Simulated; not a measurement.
GaInZnO$_{4}$:
```
CELL_PARAMETERS angstrom
      3.28364     0.00000     0.00000
     -1.64182     2.84372     0.00000
      0.00000     0.00000    41.00000
ATOMIC_POSITIONS crystal
  O  0.00000 0.00000 0.58680
  Ga 0.33333 0.66667 0.42628
  O  0.33333 0.66667 0.47122
  Zn 0.66667 0.33333 0.58243
  O  0.66667 0.33333 0.52591
  In 0.00000 0.00000 0.50338
  O  0.00000 0.00000 0.41320
```
Free-standing layer in the xy plane with vacuum along z and no interaction between images.

In-plane strain on the PBE-relaxed layer, atoms relaxed; PBE (plane waves, PAW). Strained cells keep their symmetry and size, so buckling under compression is not allowed; words on stability below refer to the unstrained layer. The layer is polar, so its two faces have different work functions; the one listed is for the upper face (Zn–O side, towards +z), the larger of the two.

```
strain x / y (%)  ΔE (meV/atom)  tension xx (N/m)  tension yy (N/m)  thickness (Å)  work function (eV)
----------------  -------------  ----------------  ----------------  -------------  ------------------
-2 / -2                       ?                 ?                 ?              ?                   ?
-1 / 0                      0.9             -2.08             -1.07           7.16                6.21
0 / 0                       0.0              0.00              0.00           7.12                6.21
1 / 0                       0.8              1.98              0.99           7.07                6.22
2 / 2                         ?                 ?                 ?              ?                   ?
```

### Question
What belongs in the gaps?

### Answer

- -2 / -2, ΔE (meV/atom): 10.7
- -2 / -2, tension xx (N/m): -6.75
- -2 / -2, tension yy (N/m): -6.75
- -2 / -2, thickness (Å): 7.30
- -2 / -2, work function (eV): 6.20
- 2 / 2, ΔE (meV/atom): 9.6
- 2 / 2, tension xx (N/m): 5.47
- 2 / 2, tension yy (N/m): 5.47
- 2 / 2, thickness (Å): 6.94
- 2 / 2, work function (eV): 6.25

Space group P3m1 (InGaZnO4 single slab-type). The layer was typed in or built on a layer type; whether it exists free-standing was not checked. The cell was relaxed with PBE under the symmetry of its start; its stability against distortions is not shown here. Spin–orbit coupling is left out wherever it is not named.

Potentials: the later of the program's two PAW sets.
